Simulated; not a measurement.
Relaxed candidate structures of BeS:

A. F-43m (No. 216), cF8, zinc blende type; a = b = c = 4.8380 Å, α = β = γ = 90.00°; Be 4d (0.750, 0.750, 0.750); S 4b (0.500, 0.500, 0.500)

B. Pm-3m (No. 221), cP2, CsCl type; a = b = c = 2.8946 Å, α = β = γ = 90.00°; Be 1b (0.500, 0.500, 0.500); S 1a (0.000, 0.000, 0.000)

C. P6₃/mmc (No. 194), hP4, NiAs type; a = b = 3.271 Å, c = 5.207 Å, α = β = 90.00°, γ = 120.00°; Be 2a (0.000, 0.000, 0.000); S 2c (0.333, 0.667, 0.250)

D. Fm-3m (No. 225), cF8, rock salt type; a = b = c = 4.5900 Å, α = β = γ = 90.00°; S 4a (0.000, 0.000, 0.000); Be 4b (0.500, 0.500, 0.500)

Question: Put the candidates in order of energy per atom, lowest first, for PBEsol (plane waves to 420 eV, PAW, scalar-relativistic).

Answer: A (reference), C (+0.452 eV/atom), D (+0.493 eV/atom), B (+1.42 eV/atom)

Question: Give each candidate's band gap.

Answer: No gap: B. A: 2.91 eV (no spin-orbit coupling); C: 1.39 eV (no spin-orbit coupling); D: 0.95 eV (no spin-orbit coupling).

1 run with a doubtful electronic state, a coarser numerical grid, an end not at rest or a source that can't be used is left out. 7 generated cells of layers, chains or molecules, poorly bound without dispersion, are left out. Each run could gain symmetry but not lose that of its start, so entries can be saddle points. From databases, or of a type measured for this composition: F-43m, cF8, zinc blende type; the others are generated cells (placed on structure types, drawn at random, substituted or restacked) that were not matched to a known phase here. Energies are at zero temperature and pressure, without zero-point motion. No spin polarisation in the result. Without a van der Waals term the distances between weakly bound units are poorly fixed.
